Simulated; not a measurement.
BeTe (wurtzite, P6_3mc) under volume change, r²SCAN in a plane-wave PAW code, shape and atoms relaxed at each volume.

```json
[
 {"V (Å³/atom)": "20.600", "E − E(relaxed) (meV/atom)": "39.4", "P (GPa)": "6.70", "gap on the k-mesh (eV)": "2.39"},
 {"V (Å³/atom)": "21.279", "E − E(relaxed) (meV/atom)": "[?]", "P (GPa)": "[?]", "gap on the k-mesh (eV)": "[?]"},
 {"V (Å³/atom)": "21.958", "E − E(relaxed) (meV/atom)": "[?]", "P (GPa)": "[?]", "gap on the k-mesh (eV)": "[?]"},
 {"V (Å³/atom)": "22.638", "E − E(relaxed) (meV/atom)": "0.0", "P (GPa)": "0.00", "gap on the k-mesh (eV)": "2.57"},
 {"V (Å³/atom)": "23.317", "E − E(relaxed) (meV/atom)": "3.6", "P (GPa)": "-1.65", "gap on the k-mesh (eV)": "2.62"},
 {"V (Å³/atom)": "23.996", "E − E(relaxed) (meV/atom)": "13.6", "P (GPa)": "-3.06", "gap on the k-mesh (eV)": "2.67"},
 {"V (Å³/atom)": "24.675", "E − E(relaxed) (meV/atom)": "29.3", "P (GPa)": "-4.29", "gap on the k-mesh (eV)": "2.71"}
]
```

Problem. Fill in the missing entries.

Solution. 
- 21.958, E − E(relaxed) (meV/atom): 3.9
- 21.958, P (GPa): 1.91
- 21.958, gap on the k-mesh (eV): 2.52
- 21.279, E − E(relaxed) (meV/atom): 16.6
- 21.279, P (GPa): 4.12
- 21.279, gap on the k-mesh (eV): 2.46

Problem. What does a third-order Birch–Murnaghan fit give for V₀, B₀ and B′?

Solution. V₀ = 22.64 Å³/atom, B₀ = 59.0 GPa, B′ = 3.9.

Problem. How does the gap respond to pressure near equilibrium?

Solution. dE_g/d ln V ≈ 1.8 eV, so dE_g/dP = −(dE_g/d ln V)/B₀ ≈ -30 meV/GPa (for the gap sampled on this mesh).

The workflow started from a Materials Project entry (that database holds measured and hypothetical structures alike); the Crystallography Open Database copy checked does not list it. COD files the formula under space group No. 216, so this cell is another polymorph or a model. Whether it is the stable phase at ambient conditions was not checked. The cell was relaxed with r²SCAN under the symmetry of its start; whether a distortion lowers the energy is not shown. Spin–orbit coupling is left out wherever it is not named.

Potentials: the later of the program's two PAW sets.
